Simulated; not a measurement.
Bi:
```yaml
crystal:
  lattice:
    - [2.26150, 1.30568, 4.04928]
    - [-2.26150, 1.30568, 4.04928]
    - [0.00000, -2.61136, 4.04928]
  atoms:
    - { symbol: Bi, position: [0.23287, 0.23287, 0.23287] }
    - { symbol: Bi, position: [0.76713, 0.76713, 0.76713] }
```

Relaxed with r²SCAN+D4. Special points in fractions of this cell's reciprocal vectors: Γ (0.000, 0.000, 0.000); T (0.500, 0.500, 0.500); H2 (0.764, 0.236, 0.500); H0 (0.500, -0.236, 0.236); L (0.500, 0.000, 0.000); S0 (0.368, -0.368, 0.000); S2 (0.632, 0.000, 0.368); F (0.500, 0.000, 0.500).

Task: List the band energies nearest the Fermi level at these points for r²SCAN+D4 in a plane-wave PAW code.

Result: In eV from the Fermi level; about four levels below and three above (degenerate sets whole), none deeper than 8.9 eV; points with the same levels are listed once.

```csv
k,below,above
Γ,-7.72 -1.79 -1.32 -1.32,2.43 2.95 2.95
T,-0.78 -0.72 -0.72,0.82 0.82 0.91
H2,-4.27 -4.13 -0.70,0.91 5.16 5.18
L,-1.71 -1.44 -0.36 -0.14,0.56 1.17 7.70
S0,-4.53 -2.66 -2.63,2.93 3.10 5.16
F,-4.84 -3.24 -3.02,2.52 4.96 5.69
```

Space group R-3m (A7 (α-As type)). The cell was relaxed with r²SCAN+D4 under the symmetry of its start. The pairwise dispersion correction was not fitted to metals. The Fermi level of a semimetal is unsure by some 0.05 eV on such meshes. Spin–orbit coupling is left out wherever it is not named.

Potentials: the later of the program's two PAW sets.
